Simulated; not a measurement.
BaAg$_{2}$SnSe$_{4}$, first-principles data

BaAg₂SnSe₄:
```yaml
crystal:
  lattice:
    - [-3.56971, 3.82121, 4.23893]
    - [3.56971, -3.82121, 4.23893]
    - [3.56971, 3.82121, -4.23893]
  atoms:
    - { symbol: Ba, position: [0.00000, 0.00000, 0.00000] }
    - { symbol: Ag, position: [0.31308, 0.81308, 0.50000] }
    - { symbol: Ag, position: [0.68692, 0.18692, 0.50000] }
    - { symbol: Sn, position: [0.50000, 0.50000, 0.00000] }
    - { symbol: Se, position: [0.51853, 0.53177, 0.39602] }
    - { symbol: Se, position: [0.13575, 0.12250, 0.60398] }
    - { symbol: Se, position: [0.48147, 0.87750, 0.01324] }
    - { symbol: Se, position: [0.86425, 0.46823, 0.98676] }
```

Space group I222 (No. 23); conventional cell a = 7.1394 Å, b = 7.6424 Å, c = 8.4779 Å, α = β = γ = 90.00°.

Method: plane-wave PAW HSE06. Structure relaxed to zero pressure with the same functional. Other levels are named where they apply.

Cell and energy:

Volume per atom: 28.91 Å³
Density: 5.66 g/cm³

Electronic structure:

Band gap: 0.98 eV (indirect)
Valence-band maximum: at X (k = -0.500, -0.500, -0.500 in fractions of the reciprocal vectors)
Conduction-band minimum: at Γ
Smallest direct gap on the standard path: 1.38 eV

The first step of the workflow began from a Materials Project structure, measured or hypothetical; the Crystallography Open Database files this formula in space group No. 23, but the cells were not matched. Whether it is the stable phase at ambient conditions was not checked. Symmetry was held in the HSE06 relaxation; its stability against distortions is not shown here. No spin polarisation was allowed. The hybrid was solved on a coarse mesh, the path and, where they were found, the r²SCAN edge points; its band edges are the extreme levels among these. Spin–orbit coupling is left out wherever it is not named.

Potentials: the later of the program's two PAW sets.
